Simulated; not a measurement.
# Polymorphs of Mo2N

5 relaxations of Mo2N ended in 5 distinct structures. Calculation: r2SCAN (plane waves to 500 eV, PAW, scalar-relativistic).

```tsv
#	space group	Pearson	type	E − E(lowest) (eV/atom)	V (Å³/atom)	coordination	runs ending here
1	Pmmn	oP6	–	0.00	11.95	–	1
2	I4₁/amd	tI12	anti-anatase type	0.04	11.96	N 6 (octahedral), Mo 3	1
3	Pnnm	oP6	AFLOW prototype AB2_oP6_58_a_g (as in Fe2C)	0.05	12.14	–	1
4	I4/mmm	tI6	–	0.57	11.74	–	1
5	Cmmm	oS6	–	1.13	14.47	–	1
```

Coordination numbers (neighbours up to the widest gap in distance over summed covalent radii, below 1.35; n+m marks a second, longer set; metal–metal contacts left out). All are gapless at this level. Pmmn, oP6 is the lowest among the structures calculated here.

```cif
data_Mo4N2
_chemical_formula_sum 'N2 Mo4'
_space_group_name_H-M_alt 'Pmmn :1'
_space_group_IT_number 59
_space_group_name_Hall 'P 2 2ab -1ab'
_cell_length_a 2.88073
_cell_length_b 4.18692
_cell_length_c 5.94656
_cell_angle_alpha 90.000
_cell_angle_beta 90.000
_cell_angle_gamma 90.000
loop_
_space_group_symop_operation_xyz
  'x, y, z'
  '-x, -y, z'
  'x+1/2, -y+1/2, -z'
  '-x+1/2, y+1/2, -z'
  '-x+1/2, -y+1/2, -z'
  'x+1/2, y+1/2, -z'
  '-x, y, z'
  'x, -y, z'
loop_
_atom_site_label
_atom_site_type_symbol
_atom_site_symmetry_multiplicity
_atom_site_Wyckoff_symbol
_atom_site_fract_x
_atom_site_fract_y
_atom_site_fract_z
_atom_site_occupancy
N1 N 2 a 0.00000 0.00000 0.37932 1
Mo1 Mo 2 b 0.00000 0.50000 0.33526 1
Mo2 Mo 2 b 0.50000 0.00000 0.11672 1
```

Each run could gain symmetry but not lose that of its start, so entries can be saddle points. From databases, or of a type measured for this composition: I4₁/amd, tI12, anti-anatase type; the others are generated cells (placed on structure types, drawn at random, substituted or restacked) that were not matched to a known phase here. The real structure of this composition may not be among these. Static energies at zero pressure. The runs use different k-meshes, so differences are rounded accordingly. No spin polarisation in the result.
